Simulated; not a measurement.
With r²SCAN in a plane-wave PAW code, CoPtW in the trigonal phase (P3m1; Co on 1a, Pt on 1b, W on 1c) relaxes to a = 2.740 Å, c = 6.548 Å. Co has 12 nearest neighbours from 2.62 Å (cuboctahedral); Pt has 12 nearest neighbours from 2.69 Å (cuboctahedral); W has 12 nearest neighbours from 2.62 Å (cuboctahedral). Its formation energy from the elements is 0.14 eV/atom, with no fitted shifts.

Electronic character: metallic (no gap). The magnetic state found is ferromagnetic. The net moment is 0.50 μB per atom.

Bader charges are Co +0.06, Pt -0.52, W +0.46 e.

The start of the workflow was typed in or built on a structure type; neither database checked (COD, Materials Project) lists it. Its standing as an ambient phase is unchecked. The cell was relaxed with r²SCAN under the symmetry of its start; its stability against distortions is not shown here. Spin order of the final state: ferromagnetic, the only order run, not a proven ground state. Other orbital occupations within this spin state were not tried. For itinerant 3d metals, meta-GGAs of the SCAN family and hybrids are commonly reported to give too large moments. Axis ratios of metals converge slowly with the k-mesh, so a and c are less sure than the volume. The references are the lowest solids computed at this level, not always the standard phases. Spin–orbit coupling is left out wherever it is not named.

Potentials: the earlier of the program's two PAW sets. The files were generated under PBE; for other functionals the program regenerates the frozen cores, and for LDA and PBEsol the local potential too.
